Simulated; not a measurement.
Relaxed TiPbO3 (cubic perovskite):

```xyz
5
Lattice="3.9192 0.0000 0.0000 0.0000 3.9192 0.0000 0.0000 0.0000 3.9192" Properties=species:S:1:pos:R:3 pbc="T T T"
Pb     0.0000     0.0000     0.0000
Ti     1.9596     1.9596     1.9596
O      0.0000     1.9596     1.9596
O      1.9596     1.9596     0.0000
O      1.9596     0.0000     1.9596
```

In this cell atom 5 (O, nearest neighbour Ti at 1.960 Å; its periodic images, 3.9 Å or more away, move with it) is moved by s along Cartesian x, unit vector (1.000, 0.000, 0.000); all other atoms and the cell stay fixed.

The numbers are results of PBEsol (plane waves to 420 eV, PAW, scalar-relativistic), not measurements. k mesh 7×7×7 (Γ-centred), Fermi-Dirac smearing 0.05 eV. Energies are smeared free energies. Spin-orbit coupling is left out, though Pb is heavy. This is a high-temperature form of TiPbO3. TiPbO3 is run without spin polarisation. TiPbO3 was relaxed with its symmetry unable to fall. The zero of ΔE is the undisplaced structure.

```csv
s (Å),ΔE (meV/cell)
-0.590,695
-0.472,419
-0.354,withheld
-0.236,94
-0.118,23
0.000,0
0.118,23
0.236,94
0.354,withheld
0.472,419
0.590,695
```

**Question.** Fit an even polynomial form (powers 2, 4) to the given rows and predict ΔE at s = 0.354.

**Answer.** Least squares on the 9 given rows: ΔE = (1661)·s² + (965.9)·s⁴, in meV/cell with s in Å; root-mean-square residual 0.9 meV/cell. At 0.354 the fit gives 223 meV/cell; the calculation gives 222 meV/cell, so the interpolation is off by 1 (+0.5 %). The quadratic term alone would give 208 meV/cell.

(For displaced atoms, the force is minus the slope of the energy, and its curvature is a force constant, which sets phonon frequencies.)
